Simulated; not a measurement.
LuIr$_{2}$:
```cif
data_Ir16Lu8
_chemical_formula_sum 'Ir16 Lu8'
_space_group_name_H-M_alt 'Fd-3m :1'
_space_group_IT_number 227
_space_group_name_Hall 'F 4d 2 3 -1d'
_cell_length_a 7.42624
_cell_length_b 7.42624
_cell_length_c 7.42624
_cell_angle_alpha 90.000
_cell_angle_beta 90.000
_cell_angle_gamma 90.000
loop_
_atom_site_label
_atom_site_type_symbol
_atom_site_symmetry_multiplicity
_atom_site_Wyckoff_symbol
_atom_site_fract_x
_atom_site_fract_y
_atom_site_fract_z
_atom_site_occupancy
Ir1 Ir 16 d 0.62500 0.62500 0.62500 1
Lu1 Lu 8 a 0.00000 0.00000 0.00000 1
```
(The calculation used a cell of 6 atoms; values per cell refer to that cell.)

Relaxed with PBEsol.

**Question.** Which orbitals make up the states near the Fermi level in PBEsol in a plane-wave PAW code?

**Answer.** Within 0.5 eV of the Fermi level: Ir 5d 75 %, Lu 5d 16 %. Projections are on Löwdin-orthogonalised atomic valence shells; empty p or d shells of many metals are not among them.

**Question.** Tabulate the density of states.

**Answer.** States/eV per cell of 6 atoms, in 0.25 eV bins, energy from the Fermi level.

```csv
E (eV),total,Ir 5d,Lu 4f,Lu 5d
-7.85,1.22,0.38,0.00,0.07
-7.60,1.16,0.37,0.00,0.08
-7.35,1.05,0.35,0.00,0.09
-7.10,0.96,0.34,0.00,0.10
-6.85,1.02,0.47,0.00,0.09
-6.60,0.71,0.44,0.00,0.04
-6.35,1.57,0.83,0.01,0.17
-6.10,4.82,2.83,0.06,0.60
-5.85,5.35,2.99,0.10,0.68
-5.60,5.21,3.65,0.20,0.48
-5.35,7.25,4.84,0.42,0.69
-5.10,7.18,4.63,0.74,0.60
-4.85,7.88,4.08,2.60,0.50
-4.60,97.24,6.00,89.96,0.59
-4.35,20.68,5.78,13.99,0.45
-4.10,9.91,7.07,1.87,0.47
-3.85,9.96,7.51,0.87,0.77
-3.60,5.77,4.35,0.24,0.63
-3.35,8.89,6.54,0.24,0.93
-3.10,7.25,5.50,0.15,0.76
-2.85,6.13,4.69,0.08,0.82
-2.60,7.82,5.87,0.07,1.08
-2.35,6.99,4.99,0.05,1.20
-2.10,5.56,3.87,0.03,1.00
-1.85,4.88,3.40,0.03,0.91
-1.60,4.25,3.10,0.02,0.70
-1.35,5.83,4.66,0.03,0.71
-1.10,8.17,6.87,0.04,0.87
-0.85,7.90,6.98,0.03,0.61
-0.60,3.79,3.24,0.01,0.29
-0.35,6.09,5.40,0.01,0.44
-0.10,5.15,3.93,0.01,0.92
0.15,2.63,1.65,0.00,0.64
0.40,4.19,2.55,0.01,0.98
0.65,6.48,3.61,0.01,1.66
0.90,5.63,2.82,0.01,1.49
1.15,3.28,1.05,0.01,1.21
1.40,1.28,0.27,0.00,0.54
1.65,0.66,0.10,0.00,0.52
1.90,2.39,0.50,0.00,1.76
2.15,5.19,1.40,0.00,3.46
2.40,7.01,3.07,0.00,3.56
2.65,4.72,2.00,0.00,2.41
2.90,5.93,2.20,0.00,3.26
3.15,5.75,2.33,0.00,2.79
3.40,4.90,2.04,0.00,2.13
3.65,2.67,0.88,0.00,1.20
3.90,1.85,0.39,0.00,1.04
4.15,1.87,0.31,0.00,1.05
4.40,2.16,0.33,0.00,1.22
4.65,1.83,0.27,0.00,1.05
```

The workflow started from an entry of the Crystallography Open Database (COD). Its standing as an ambient phase is unchecked. Symmetry was held in the PBEsol relaxation; whether a distortion lowers the energy is not shown. No spin polarisation was allowed. Scalar-relativistic: spin–orbit coupling is off unless named, which matters more the heavier the elements.

Potentials: the later of the program's two PAW sets.
